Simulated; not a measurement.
BiSb:
```yaml
crystal:
  lattice:
    - [2.20019, 1.27028, 3.74735]
    - [-2.20019, 1.27028, 3.74735]
    - [0.00000, -2.54056, 3.74735]
  atoms:
    - { symbol: Sb, position: [0.23653, 0.23653, 0.23653] }
    - { symbol: Bi, position: [0.76348, 0.76348, 0.76348] }
```

Relaxed with LDA. Special points in fractions of this cell's reciprocal vectors: Γ (0.000, 0.000, 0.000); T (0.500, 0.500, 0.500); H2 (0.757, 0.243, 0.500); H0 (0.500, -0.243, 0.243); L (0.500, 0.000, 0.000); S0 (0.372, -0.372, 0.000); S2 (0.628, 0.000, 0.372); F (0.500, 0.000, 0.500).

**Question.** List the band energies nearest the Fermi level at these points for plane-wave PAW LDA.

**Answer.** In eV from the Fermi level; about four levels below and three above (degenerate sets whole), none deeper than 8.9 eV; points with the same levels are listed once.

```
k                     below           above
--  -----------------------  --------------
Γ   -5.99 -1.71 -1.53 -1.53  2.63 3.02 3.02
T         -0.85 -0.85 -0.70  0.26 0.26 0.81
H2        -4.64 -4.58 -0.40  0.69 4.96 5.00
L   -1.34 -1.30 -0.39 -0.06  0.30 0.57 7.90
S0        -4.98 -2.88 -2.72  3.05 3.37 4.44
F   -8.32 -5.29 -3.46 -3.38  2.10 5.15 5.52
```

Space group R3m. The workflow started from a Materials Project entry (that database holds measured and hypothetical structures alike); the Crystallography Open Database copy checked does not list it. Its standing as an ambient phase is unchecked. Symmetry was held in the LDA relaxation; of distortions, only those at the zone centre were tested. The Fermi level of a semimetal is unsure by some 0.05 eV on such meshes. Scalar-relativistic: spin–orbit coupling is off unless named, which matters more the heavier the elements.

Potentials: the later of the program's two PAW sets.
